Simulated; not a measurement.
VGe₂P₄:
```
CELL_PARAMETERS angstrom
      3.56975     0.00000     0.00000
     -1.78487     3.09149     0.00000
      0.00000     0.00000    45.00000
ATOMIC_POSITIONS crystal
  P  0.33333 0.66667 0.39439
  Ge 0.66667 0.33333 0.41856
  P  0.66667 0.33333 0.47062
  V  0.00000 0.00000 0.50000
  P  0.66667 0.33333 0.52938
  Ge 0.66667 0.33333 0.58144
  P  0.33333 0.66667 0.60561
```
The run is spin-polarised.
The layer is periodic in x and y and isolated along z.

Relaxed with PBE.

**Question.** All from the unnamed program at the PBE level (PAW), unless another level is named. Give the net moment.

**Answer.** 0.14 μB per atom.

Space group P-6m2 (MA2Z4 (prismatic core, outer Z over the empty site)-type). The layer was typed in or built on a layer type; whether it exists free-standing was not checked. The cell was relaxed with PBE under the symmetry of its start; its stability against distortions is not shown here. Magnetic state: ferromagnetic, chosen from 2 collinear starts compared on coarse meshes (ties went to the first, and starts can fall back to one state), not a proven ground state.

Potentials: the later of the program's two PAW sets.
